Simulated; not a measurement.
Ba$_{2}$HfS$_{4}$:
```yaml
crystal:
  lattice:
    - [-2.47310, 2.47310, 7.90161]
    - [2.47310, -2.47310, 7.90161]
    - [2.47310, 2.47310, -7.90161]
  atoms:
    - { symbol: Ba, position: [0.35782, 0.35782, 0.00000] }
    - { symbol: Ba, position: [0.64218, 0.64218, 0.00000] }
    - { symbol: Hf, position: [0.00000, 0.00000, 0.00000] }
    - { symbol: S, position: [0.50000, 0.00000, 0.50000] }
    - { symbol: S, position: [0.00000, 0.50000, 0.50000] }
    - { symbol: S, position: [0.83788, 0.83788, 0.00000] }
    - { symbol: S, position: [0.16212, 0.16212, 0.00000] }
```

Relaxed with r²SCAN. Special points in fractions of this cell's reciprocal vectors: Γ (0.000, 0.000, 0.000); X (0.000, 0.000, 0.500); P (0.250, 0.250, 0.250); N (0.000, 0.500, 0.000); M (0.500, 0.500, -0.500); S (0.274, 0.726, -0.274); S0 (-0.274, 0.274, 0.274); R (-0.049, 0.049, 0.500); G (0.500, 0.500, -0.049).

Q: List the band energies nearest the valence-band maximum at these points for r²SCAN with spin–orbit coupling in a plane-wave PAW code.

A: In eV from the valence-band maximum; about four levels below and three above (degenerate sets whole), none deeper than 8.9 eV; points with the same levels are listed once.

```
k                    below                above
-  -----------------------  -------------------
Γ  -0.11 -0.11 -0.09 -0.09  1.17 1.17 2.12 2.12
X    -0.16 -0.16 0.00 0.00  4.15 4.15 4.16 4.16
P  -0.26 -0.26 -0.16 -0.16  4.12 4.12 4.19 4.19
N  -0.56 -0.56 -0.29 -0.29  2.73 2.73 3.83 3.83
M  -0.37 -0.37 -0.21 -0.21  1.18 1.18 2.77 2.77
S  -0.63 -0.63 -0.24 -0.24  2.77 2.77 3.79 3.79
R  -0.22 -0.22 -0.01 -0.01  4.03 4.03 4.20 4.20
```

Space group I4/mmm. The workflow started from a Materials Project entry (that database holds measured and hypothetical structures alike); the Crystallography Open Database copy checked does not list it. Whether it is the stable phase at ambient conditions was not checked. Symmetry was held in the r²SCAN relaxation; whether a distortion lowers the energy is not shown. No spin polarisation was allowed.

Potentials: the later of the program's two PAW sets.
